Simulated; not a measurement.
**How far is this ZnO from the hull?**

Theory: DFT PBE, scalar-relativistic, plane waves, PAW. Settings: cutoff 420 eV, Γ-centred meshes spaced at most about 0.3 Å⁻¹ (2π included), Gaussian smearing. No spin polarisation.

The zero of energy is the elements' standard structures at the same level (O₂ as a molecule); no fitted shifts are applied.

All energies are static (0 K, no zero-point motion).

The competitors are the elements and 3 reference phases of this chemical system (from databases or known types: Zn5O12, ZnO, ZnO2), relaxed at the same level; other known phases may be missing.

The candidate was reached from: a relaxed cell, shaken at random and relaxed again.

```
Zn O
1.0
    -3.23128    3.23128    2.64307
     3.23128   -3.23128    2.64307
     3.23128    3.23128   -2.64307
Zn O
4 4
Direct
  0.41044 0.91044 0.19840
  0.71205 0.21205 0.80160
  0.91044 0.71205 0.50000
  0.21205 0.41044 0.50000
  0.28869 0.08958 0.50000
  0.58958 0.78869 0.50000
  0.78869 0.28869 0.19911
  0.08958 0.58958 0.80090
```

Problem. Where does it stand against these competitors?

Solution. Not the lowest form: another structure of the same formula lies lower. Its formation energy is -1.352 eV/atom. The lowest competing phase at this composition is this:

```
phase       space group             source  share of atoms  ΔE_f (eV/atom)
  ZnO  P6_3mc (No. 186)  Materials Project          1.0000          -1.424
```

The candidate lies 72 meV/atom above this phase (71 meV/atom from unrounded values). The candidate matches no cell in the subsets of the Crystallography Open Database and the Materials Project at hand. It is metastable at best. Checks: no imaginary mode on a 2×2×2 q mesh.
